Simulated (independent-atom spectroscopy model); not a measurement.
Simulated without chemical shifts from Dirac-Slater cross sections, dipole angular factors and TPP-2M paths; analyser transmission is flat. The TPP-2M gap parameter is set to 0, which shortens the paths if the solid is an insulator. At this photon energy non-dipole terms are ignored and TPP-2M is extrapolated. Listed are full shells bound by more than 14 eV, with kinetic energy above 150 eV and area above 1 % of the strongest (a doublet is listed only if both partners pass the cuts on binding and kinetic energy, and then whole if its stronger partner passes 1 %); Auger lines and the 2s levels of N, O and F are left out, and shallow levels are bands in real solids. Conditions: photon energy 9251.7 eV, 54.7° between source and analyser; density 2.453 g/cm³.

Q: Every element of the compound shows at least one peak. Which elements are present, and in what ratio?

```tsv
binding energy (eV)	relative intensity
34.8	1.0
51.1	1.6
162.5	1.1
163.6	0.59
230.9	8.5
294.6	1.6
297.3	0.86
378.6	8.2
398.7	2.9
403.6	1.6
498.0	11.8
532.0	28.8
2472.0	98.9
3608.4	80.6
4492.0	100.0
```

In this model the signal per atom, relative to the largest, is 0.806 for the peak at 3608.4, 1.00 for the peak at 4492.0, 0.494 for the peak at 2472.0, 0.0359 for the peak at 532.0.

A: KScS₂O₈. Assignments: 34.8 K 3s, 51.1 Sc 3s, 162.5 S 2p3/2, 163.6 S 2p1/2, 230.9 S 2s, 294.6 K 2p3/2, 297.3 K 2p1/2, 378.6 K 2s, 398.7 Sc 2p3/2, 403.6 Sc 2p1/2, 498.0 Sc 2s, 532.0 O 1s, 2472.0 S 1s, 3608.4 K 1s, 4492.0 Sc 1s. Intensity over signal per atom gives K 80.6/0.806 ≈ 100, Sc 100.0/1.00 ≈ 100, S 98.9/0.494 ≈ 200, O 28.8/0.0359 ≈ 800, in the ratio 1 : 1 : 2 : 8.
